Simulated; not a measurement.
System: Hf3H (copper gold prototype, strained and with displaced atoms), 4 atoms in the cell.

Level of theory: development build, PBE with spin–orbit coupling, plane waves, PAW datasets (earlier set, tuned by hand).

Cutoff 800 eV; k-mesh 2×2×2 shifted by (0.5, 0.5, 0.5) steps; Fermi–Dirac smearing of 0.15 eV.

```xyz
4
Lattice="4.3640 -0.0902 -0.0585 -0.0902 4.2568 -0.0110 -0.0585 -0.0110 4.3694" Properties=species:S:1:pos:R:3 pbc="T T T"
H     1.7877    0.9546    3.6999
Hf    2.3392    3.7297    5.8226
Hf    4.6338    1.6277    5.9057
Hf    4.5660    3.7150    3.6316
```

Forces on the other atoms:

```csv
atom,Fx (eV/Å),Fy (eV/Å),Fz (eV/Å)
Hf2,-0.160,1.125,-0.058
Hf4,-0.053,0.408,0.289
```

Task: What forces (eV/Å) act on H1 and Hf3, and what is the pressure?

Result: H1: (-0.346, -0.430, -0.082); Hf3: (0.559, -1.103, -0.149). The pressure is -1.09 GPa.

The stress includes the program's correction for the finite plane-wave basis.

The k-mesh is coarse, so these values belong to this mesh and can lie far from the converged ones. The elements were drawn onto a prototype; most such cells aren't known phases.
